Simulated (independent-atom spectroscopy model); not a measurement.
**Simulated characterisation of Ba₄Bi₃**

Density 6.655 g/cm³ (from a cell in the Crystallography Open Database); formula mass 1180 g/mol; mass fractions Ba 46.7 %, Bi 53.3 %.

**Photon attenuation.** Mixture-rule values, computed from tabulated elemental coefficients (Elam et al. 2002): photoabsorption, coherent and incoherent scattering.

```tsv
hν (keV)	μ/ρ (cm²/g)	half-value layer (mm)	photo (%)	coherent (%)	incoherent (%)
8.048	278.2	0.00374	98.2	1.8	0.0
17.48	86.59	0.0120	97.3	2.6	0.1
30	21.42	0.0486	94.4	5.2	0.4
50	10.91	0.0955	94.2	4.8	0.9
119	2.627	0.396	91.4	4.8	3.8
150	1.475	0.706	87.7	5.6	6.6
170	1.087	0.958	85.1	6.1	8.8
260	0.4140	2.52	71.8	7.4	20.7
356	0.2265	4.60	58.1	7.5	34.3
511	0.1308	7.96	41.3	6.6	52.1
```

**Electron mean free paths.** Calculated: TPP-2M for λ, Dirac partial waves of free atoms for elastic scattering, and the effective attenuation length L = λ(1 − 0.738 ω), ω being the single-scattering albedo. The TPP-2M gap parameter is set to 0, which shortens the paths if the solid is an insulator. Both formulas are extrapolated above 2 keV.

TPP-2M valence count per formula unit: 23; free-electron plasmon energy 10.4 eV.

```csv
energy (eV),inelastic λ (nm),elastic (nm),transport (nm),albedo,attenuation length (nm)
200,0.964,0.496,2.42,0.285,0.761
300,1.24,0.608,2.83,0.304,0.959
700,2.23,0.948,4.61,0.326,1.69
1400,3.78,1.36,8.84,0.299,2.94
1730,4.46,1.52,11.1,0.286,3.52
3180,7.27,2.11,23.3,0.238,6.00
8000,15.6,3.63,82.0,0.160,13.8
10000,18.9,4.14,112,0.144,16.9
```

**X-ray fluorescence.** Simulated primary fluorescence of a thick homogeneous sample (Sherman equation, xraylib cascade cross sections); no secondary enhancement or detector response. Only a fixed set of main lines is modelled (Kα, Kβ; from Sc Lℓ, Lη, Lα, Lβ1-4,6,15, Lγ1-3; from Gd Mα and Mβ, which are rough), and Siegbahn partners within 80 eV are merged at their weighted mean. Lines under 1 keV or 0.3 % are left out.

Conditions: 17.479 keV photons, incidence 30°, take-off 60° from the surface.

```tsv
energy (keV)	assignment	relative intensity	depth (μm)
2.422	Bi Mα1,2	3.6	1.0
2.525	Bi Mβ	2.2	1.1
4.465	Ba Lα1,2	2.7	1.6
4.827	Ba Lβ1	1.8	1.8
4.897	Ba Lβ3,4	1.1	1.9
5.157	Ba Lβ2,15	0.56	2.1
9.419	Bi Lℓ	5.0	3.9
10.731	Bi Lα2	11.2	4.6
10.839	Bi Lα1	100.0	4.7
11.712	Bi Lη	1.9	5.1
12.480	Bi Lβ6	1.7	5.4
12.691	Bi Lβ4	6.1	5.5
12.976	Bi Lβ2,15	26.1	5.6
13.024	Bi Lβ1	76.6	5.6
13.211	Bi Lβ3	6.7	5.7
15.248	Bi Lγ1	15.3	5.5
15.582	Bi Lγ2	1.6	5.6
15.709	Bi Lγ3	1.9	5.6
```

The depth is the 1/e sampling depth of each line in this geometry.
